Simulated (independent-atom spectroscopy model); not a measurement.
# NdRh₃C: ion backscattering

Material: NdRh₃C, density 10.371 g/cm³ (from a DFT-relaxed cell). Calculated for a thin film: kinematic factor at the mean atomic weight, Rutherford cross section in the laboratory frame with L'Ecuyer screening, area = atoms × cross section. Energy loss, isotope splitting and nuclear resonances are left out, resolution is ideal, and atoms about as light as the ion give no peak.

Conditions: 2.3 MeV ⁴He ions, scattering angle 160°.

```
energy (keV)  assignment  relative intensity  kinematic factor  cross section (b/sr)
         599           C                0.48            0.2604                0.0300
        1978          Rh               100.0            0.8599                  2.09
        2065          Nd                59.2            0.8979                  3.71
```
